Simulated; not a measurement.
Problem. Each is relaxed and computed with an electronic-structure code at the r²SCAN level (PAW). Which is the only one with a gap?
(A) SiGe, R-3m (Ge on 3a, Si on 3b)
(B) SiSnGeC, R3m (C on 3a, Si on 3a, Ge on 3a, Sn on 3a)
(C) BeSnN2, R-3m (Sn on 3b, Be on 3a, N on 6c)
(D) SiB6, R-3m (B on 18h, B on 18h, Si on 6c)

Solution. C, BeSnN2, R-3m (Sn on 3b, Be on 3a, N on 6c). BeSnN2: gap 1.81 eV (indirect); SiSnGeC: metal; SiGe: metal; SiB6: metal. Typed or built starts, not in the databases checked: BeSnN2, R-3m (Sn on 3b, Be on 3a, N on 6c); SiSnGeC, R3m (C on 3a, Si on 3a, Ge on 3a, Sn on 3a); SiGe, R-3m (Ge on 3a, Si on 3b); SiB6, R-3m (B on 18h, B on 18h, Si on 6c). All cells were relaxed under the symmetry of their starts (and spin orders); stability against distortions was not tested throughout. Spin–orbit coupling is left out wherever it is not named.

Potentials: the earlier of the program's two PAW sets. The files were generated under PBE; for other functionals the program regenerates the frozen cores, and for LDA and PBEsol the local potential too.
